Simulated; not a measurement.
Crystals of one structure type (diamond) and one family of elements, relaxed and computed with DFT-PBE with PAW potentials.

| crystal | V (Å³/atom) | B₀ by P(V) fit (GPa) |
|---|---|---|
| Os | 21.43 | 205 |
| Ir | 21.58 | ? |
| Re | 22.57 | 178 |
| Ta | 28.41 | 70.3 |
| Au | 29.28 | 53.0 |
| Hf | 34.95 | 29.7 |

**Question.** Fit a straight line to ln B₀ against ln V and predict the withheld value.

**Answer.** Least squares on the 5 shown rows: ln B₀ = -4.07 × ln V + (17.821), with a scatter of 6 %. For Ir this gives 204. The run itself gave 184, below the line by more than the typical scatter. Au, one of the fitted rows, lies about as far below it, so a miss of this size is within what such a line can do and doesn't single out Ir.

Typed or built starts, not in the databases checked: Os, diamond; Ir, diamond; Re, diamond; Ta, diamond; Au, diamond; Hf, diamond. Not the usual ambient phase: Os, diamond; Ir, diamond; Re, diamond; Ta, diamond; Au, diamond; Hf, diamond. All cells were relaxed under the symmetry of their starts (and spin orders); stability against distortions was not tested throughout. Rows with no word on spin ran without spin polarisation. Spin–orbit coupling is left out wherever it is not named.

Potentials: the later of the program's two PAW sets.
